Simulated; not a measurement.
## Relaxation of ZrZn

The calculation used an electronic-structure code, DFT PBEsol, scalar-relativistic, plane waves, PAW. Settings: 420 eV cutoff, 12×12×12 k-mesh, Gaussian smearing of 0.10 eV, no spin polarisation.

What was changed: relaxed at 10 GPa.

Other phases may be more stable at this pressure.

Command:

```bash
dft run input.yaml --threads 1 --pin off --max-ram 2560MiB --backend cpu --events-out ev --progress --plain --runs-dir out
```

Input:

```yaml
crystal:
  lattice:
    - [3.2124070833, 0.0, 0.0]
    - [0.0, 3.2124070833, 0.0]
    - [0.0, 0.0, 3.2124070833]
  atoms:
    - { symbol: Zr, position: [0.5, 0.5, 0.5] }
    - { symbol: Zn, position: [0.0, 0.0, 0.0] }
basis:
  ecutwfc: 420
kpoints:
  mp_grid: { grid: [12, 12, 12] }
hamiltonian:
  xc: pbesol
scf:
  occupations: { method: gaussian, width: 0.1 }
output:
  forces: true
  stress: true
  eigenvalues: true
relax:
  adjacent_minimum: "off"
  f_tol: 0.008
  max_steps: 50
  cell: { stress_tol: 0.08, p_target: 10.0 }
```

F is the free energy. Steps run on the plane waves of an earlier cell, but the last one, and at times one on the way, on a freshly chosen basis, so a repeated geometry can differ a little in energy. The relaxation lowers the enthalpy F + PV at the target pressure, so F itself can rise.

Steps:

```csv
step,F − F(1) (eV),largest force component (eV/Å),V (Å³/atom),P (GPa)
1,0.0000,0.000,16.575,10.22
2,-0.0068,0.000,16.630,9.69
3,-0.0029,0.000,16.598,10.00
4,-0.0029,0.000,16.598,10.00
```

Relaxed structure:

```xyz
2
Lattice="3.2139 0.0000 0.0000 0.0000 3.2139 0.0000 0.0000 0.0000 3.2139" Properties=species:S:1:pos:R:3 pbc="T T T"
Zr    1.6069    1.6069    1.6069
Zn    0.0000    0.0000    0.0000
```

The structure is cubic, space group Pm-3m (No. 221). The conventional cell has a = 3.214 Å, b = 3.214 Å, c = 3.214 Å, α = 90.00°, β = 90.00°, γ = 90.00°. Zr (site symmetry m-3m) has 8 Zn at 2.78 Å as nearest neighbours. Around Zn (site symmetry m-3m) lie 8 Zr at 2.78 Å.

The run converged. It took 9.6 s on 1 thread of Arm Neoverse V2, with other jobs on the host, peak memory 0.35 GiB.